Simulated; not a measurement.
As:
```xyz
6
Lattice="5.6443 0.0000 0.0000 0.0000 5.6443 0.0000 0.0000 0.0000 32.0000" Properties=species:S:1:pos:R:3 pbc="T T F"
As     0.0000     0.0000    16.0000
As     2.8222     2.8222    16.0000
As     0.8664     3.6886    17.3255
As     4.7779     1.9557    17.3255
As     1.9557     0.8664    14.6745
As     3.6886     4.7779    14.6745
```
The layer is periodic in x and y and isolated along z.

Relaxed with r²SCAN+D4.

Problem. Tabulate the total density of states from plane-wave PAW r²SCAN+D4.

Solution. States/eV per cell of 6 atoms, means over 0.25 eV bins, energy of the bin centre from the Fermi level.

```tsv
E (eV)	total
-7.85	0.00
-7.60	0.00
-7.35	0.00
-7.10	0.00
-6.85	0.00
-6.60	0.00
-6.35	0.00
-6.10	0.00
-5.85	0.00
-5.60	4.76
-5.35	10.07
-5.10	1.53
-4.85	4.55
-4.60	8.23
-4.35	1.69
-4.10	2.24
-3.85	3.75
-3.60	2.87
-3.35	2.80
-3.10	2.85
-2.85	3.59
-2.60	4.18
-2.35	4.60
-2.10	4.70
-1.85	1.60
-1.60	0.00
-1.35	0.00
-1.10	0.21
-0.85	0.97
-0.60	2.06
-0.35	2.59
-0.10	2.48
0.15	2.59
0.40	3.21
0.65	6.94
0.90	4.89
1.15	4.76
1.40	1.32
1.65	5.30
1.90	5.08
2.15	2.77
2.40	2.20
2.65	5.97
2.90	5.65
3.15	1.83
3.40	1.83
3.65	2.19
3.90	3.77
```

Space group P-42_1m. The layer was typed in or built on a layer type; whether it exists free-standing was not checked. The r²SCAN+D4 relaxation kept the symmetry of its start; whether a distortion lowers the energy is not shown. Spin–orbit coupling is left out wherever it is not named.

Potentials: the later of the program's two PAW sets.
